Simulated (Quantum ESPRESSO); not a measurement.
## Ge4Si3 (input and log of a self-consistent run)

Computed values, not a measurement. The program is pw.x of Quantum ESPRESSO 7.5 (plane-wave density functional theory). The cell is made up: 7 atoms on a zincblende/diamond lattice with one site empty, with randomly drawn elements, strain and displacements, not relaxed. PseudoDojo standard norm-conserving files (v0.5 for PBE, v0.4.1 for LDA and PBEsol) set the functional; there is no spin polarisation, spin-orbit coupling or dispersion term, and the masses in the input are unused placeholders. A spin-polarised start on this cell or one of its family kept no moment.

Input:

```
&control calculation='scf', pseudo_dir='./dojo.nc.sr.pbe.v0_5.standard.upf', outdir='./o', disk_io='medium', tprnfor=.true., tstress=.true. /
&system ibrav=0, nat=7, ntyp=2, nbnd=44, ecutwfc=77.98206166, nosym=.true., tot_charge=0,
 occupations='smearing', smearing='fd', degauss=0.0073498644
/
&electrons conv_thr=7.350e-09, electron_maxstep=60, /
ATOMIC_SPECIES
Ge 1.0 Ge.upf
Si 1.0 Si.upf
CELL_PARAMETERS angstrom
5.8096 0.0385 0.0039
0.0385 5.7602 -0.0157
0.0039 -0.0157 5.7829
ATOMIC_POSITIONS angstrom
Ge -0.0013 0.0376 -0.0273
Ge 2.8905 0.022 2.9167
Ge 2.9345 2.9073 -0.004
Ge 1.464 1.4063 1.4293
Si 1.4874 4.3343 4.3427
Si 4.3593 1.5375 4.2921
Si 4.3906 4.3484 1.401
K_POINTS automatic
6 6 6 1 1 1
```

The log is shortened where brackets say so; the opening notice, blank lines, dates and the lines on written files are dropped, and the path of the files is cut. It prints rydbergs, bohrs and kilobars, and counts compression as positive stress.

```
     Program PWSCF v.7.5
     Parallel version (MPI & OpenMP), running on       1 processor cores
     Number of MPI processes:                 1
     Threads/MPI process:                     1
     [start-up lines left out]
     bravais-lattice index     =            0
     lattice parameter (alat)  =      10.9788  a.u.
     unit-cell volume          =    1305.8804 (a.u.)^3
     number of atoms/cell      =            7
     number of atomic types    =            2
     number of electrons       =        68.00
     number of Kohn-Sham states=           44
     kinetic-energy cutoff     =      77.9821  Ry
     charge density cutoff     =     311.9282  Ry
     scf convergence threshold =      7.3E-09
     mixing beta               =       0.7000
     number of iterations used =            8  plain     mixing
     Exchange-correlation= PBE
                           (   1   4   3   4   0   0   0)
     [axes and pseudopotential details left out]
   Cartesian axes
     site n.     atom                  positions (alat units)
         1        Ge     tau(   1) = (  -0.0002238   0.0064719  -0.0046990  )
         2        Ge     tau(   2) = (   0.4975275   0.0037868   0.5020372  )
         3        Ge     tau(   3) = (   0.5051010   0.5004192  -0.0006885  )
         4        Ge     tau(   4) = (   0.2519911   0.2420595   0.2460184  )
         5        Si     tau(   5) = (   0.2560188   0.7460417   0.7474875  )
         6        Si     tau(   6) = (   0.7503448   0.2646423   0.7387780  )
         7        Si     tau(   7) = (   0.7557323   0.7484687   0.2411472  )
     number of k points=   108  Fermi-Dirac smearing, width (Ry)=  0.0073
     Number of k-points >= 100: set verbosity='high' to print them.
     Dense  grid:   121519 G-vectors     FFT dimensions: (  64,  64,  64)
     Estimated max dynamical RAM per process >     155.69 MB
     Initial potential from superposition of free atoms
     starting charge      67.9949, renormalised to      68.0000
     Starting wfcs are   48 randomized atomic wfcs
     total cpu time spent up to now is       48.3 secs
     per-process dynamical memory:   123.1 Mb
     Self-consistent Calculation
     iteration #  1     ecut=    77.98 Ry     beta= 0.70
     Davidson diagonalization with overlap
     ethr =  1.00E-02,  avg # of iterations =  3.0
     Threshold (ethr) on eigenvalues was too large:
     Diagonalizing with lowered threshold
     Davidson diagonalization with overlap
     ethr =  1.35E-04,  avg # of iterations =  7.2
     total cpu time spent up to now is      366.9 secs
     total energy              =    -739.69397202 Ry
     estimated scf accuracy    <       0.10650757 Ry
     iteration #  2     ecut=    77.98 Ry     beta= 0.70
     Davidson diagonalization with overlap
     ethr =  1.57E-04,  avg # of iterations =  2.1
     total cpu time spent up to now is      499.5 secs
     total energy              =    -739.69799675 Ry
     estimated scf accuracy    <       0.02829726 Ry
     iteration #  3     ecut=    77.98 Ry     beta= 0.70
     Davidson diagonalization with overlap
     ethr =  4.16E-05,  avg # of iterations =  3.5
     total cpu time spent up to now is      622.8 secs
     total energy              =    -739.70325473 Ry
     estimated scf accuracy    <       0.01952615 Ry
     iteration #  4     ecut=    77.98 Ry     beta= 0.70
     Davidson diagonalization with overlap
     ethr =  2.87E-05,  avg # of iterations =  2.5
     total cpu time spent up to now is      715.3 secs
     total energy              =    -739.70699048 Ry
     estimated scf accuracy    <       0.00433156 Ry
     iteration #  5     ecut=    77.98 Ry     beta= 0.70
     Davidson diagonalization with overlap
     c_bands:  1 eigenvalues not converged
     ethr =  6.37E-06,  avg # of iterations =  5.9
     total cpu time spent up to now is      823.9 secs
     total energy              =    -739.70777824 Ry
     estimated scf accuracy    <       0.00004050 Ry
     iteration #  6     ecut=    77.98 Ry     beta= 0.70
     Davidson diagonalization with overlap
     c_bands:  1 eigenvalues not converged
     c_bands:  1 eigenvalues not converged
     ethr =  5.96E-08,  avg # of iterations =  4.8
     total cpu time spent up to now is      963.6 secs
     total energy              =    -739.70778785 Ry
     estimated scf accuracy    <       0.00003754 Ry
     iteration #  7     ecut=    77.98 Ry     beta= 0.70
     Davidson diagonalization with overlap
     ethr =  5.52E-08,  avg # of iterations =  2.2
     total cpu time spent up to now is     1070.6 secs
     total energy              =    -739.70779553 Ry
     estimated scf accuracy    <       0.00000712 Ry
     iteration #  8     ecut=    77.98 Ry     beta= 0.70
     Davidson diagonalization with overlap
     ethr =  1.05E-08,  avg # of iterations =  2.0
     total cpu time spent up to now is     1176.0 secs
     total energy              =    -739.70779668 Ry
     estimated scf accuracy    <       0.00000028 Ry
     iteration #  9     ecut=    77.98 Ry     beta= 0.70
     Davidson diagonalization with overlap
     ethr =  4.17E-10,  avg # of iterations =  3.8
     total cpu time spent up to now is     1305.2 secs
     total energy              =    -739.70779677 Ry
     estimated scf accuracy    <       0.00000006 Ry
     iteration # 10     ecut=    77.98 Ry     beta= 0.70
     Davidson diagonalization with overlap
     ethr =  8.79E-11,  avg # of iterations =  2.2
     total cpu time spent up to now is     1415.1 secs
     total energy              =    -739.70779678 Ry
     estimated scf accuracy    <       0.00000001 Ry
     iteration # 11     ecut=    77.98 Ry     beta= 0.70
     Davidson diagonalization with overlap
     ethr =  1.59E-11,  avg # of iterations =  2.3
     total cpu time spent up to now is     1514.1 secs
     End of self-consistent calculation
     Number of k-points >= 100: set verbosity='high' to print the bands.
     the Fermi energy is     5.5307 ev
!    total energy              =    -739.70779678 Ry
     estimated scf accuracy    <          6.4E-09 Ry
     smearing contrib. (-TS)   =      -0.00601196 Ry
     internal energy E=F+TS    =    -739.70178482 Ry
     The total energy is F=E-TS. E is the sum of the following terms:
     one-electron contribution =    -500.47725155 Ry
     hartree contribution      =     285.28746356 Ry
     xc contribution           =    -183.11480004 Ry
     ewald contribution        =    -341.39719679 Ry
     convergence has been achieved in  11 iterations
     Forces acting on atoms (cartesian axes, Ry/au):
     atom    1 type  1   force =    -0.02205992   -0.01191703   -0.01244576
     atom    2 type  1   force =     0.01780254   -0.01428257    0.00849943
     atom    3 type  1   force =    -0.00043175    0.00860355   -0.00529957
     atom    4 type  1   force =    -0.00087839    0.01821281    0.00271426
     atom    5 type  2   force =     0.00507296    0.00188984    0.00165222
     atom    6 type  2   force =     0.00504250   -0.01254903    0.00050763
     atom    7 type  2   force =    -0.00454793    0.01004243    0.00437179
     Total force =     0.046634     Total SCF correction =     0.000402
     Computing stress (Cartesian axis) and pressure
          total   stress  (Ry/bohr**3)                   (kbar)     P=      -47.07
  -0.00032838  -0.00000121   0.00003744          -48.31       -0.18        5.51
  -0.00000121  -0.00031926   0.00001572           -0.18      -46.97        2.31
   0.00003744   0.00001572  -0.00031236            5.51        2.31      -45.95
     init_run     :     42.99s CPU     48.21s WALL (       1 calls)
     electrons    :   1359.36s CPU   1465.86s WALL (       1 calls)
     forces       :     15.82s CPU     16.01s WALL (       1 calls)
     stress       :     57.27s CPU     57.52s WALL (       1 calls)
     [timing details left out]
     PWSCF        :  24m35.79s CPU  26m29.37s WALL
     JOB DONE.
```

In other units: free energy -10064.237 eV for the cell, pressure -4.71 GPa, largest force component 0.567 eV/Å. A rerun of this cell at 1347 eV and a 8 x 8 x 8 mesh moved values by no more than 0.004 eV in energy, 0.02 GPa in stress and 0.003 eV/Å in force.